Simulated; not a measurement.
The start is a generated cell, C placed in the lonsdaleite structure type. The structure is fully relaxed (lattice and positions, P = 0) with PBEsol (plane waves to 420 eV, PAW, scalar-relativistic). First-step values are on the input's coarse k-mesh.

Input (later rounds restart from its end on a renewed k-mesh):
Input:
```yaml
crystal:
  lattice:
    - [2.5080001, 0, 0]
    - [-1.2540001, 2.1719918, 0]
    - [0, 0, 4.183]
  atoms:
    - { symbol: C, position: [0.33333333, 0.66666667, 0.05995] }
    - { symbol: C, position: [0.66666667, 0.33333333, 0.55995] }
    - { symbol: C, position: [0.66666667, 0.33333333, 0.94005] }
    - { symbol: C, position: [0.33333333, 0.66666667, 0.44005] }
basis: { ecutwfc: 420, ecutrho_ratio: 4, xc_grid: 2, fft_grid_basis: typed }
kpoints: { mp_grid: { grid: [10, 10, 6] } }
hamiltonian:
  xc: pbesol
  dispersion: none
  pseudopotentials: { paw: { folder: ./paw }, kind: paw }
scf: { occupations: { method: fermi_dirac, width: 0.05 } }
relax: { f_tol: 0.01, max_steps: 100, cell: { stress_tol: 0.02 } }
output: { forces: true, stress: true }
```

Which atoms feel the largest initial force, and how large is it?

0.79 eV/Å, on C1, C2, C3, C4 (atoms numbered as listed).

By how much does the energy per atom fall from start to end?

0.006 eV/atom.

How does the volume per atom move from start to end?

-1.3 %, from 5.70 to 5.62 Å³/atom.

How do the shortest distances between atoms change?

The closest pairs of elements (up to four, under 3.6 Å), start → end: C–C 1.53 → 1.53 Å.

What band gap does the relaxed structure have at this level?

3.06 eV, indirect (valence top at Γ, conduction bottom at K) (no spin-orbit coupling).

The space group stays P6₃/mmc (No. 194) (the run could not lower it); the end is AFLOW prototype A_hP4_194_f (as in C), with 4 atoms in the primitive cell. Final values are on a 15×15×8 k-mesh of the relaxed cell. No spin polarisation in the result.

The run could not lose the symmetry of its start; a randomly shaken copy of 8 atoms returns to this structure.
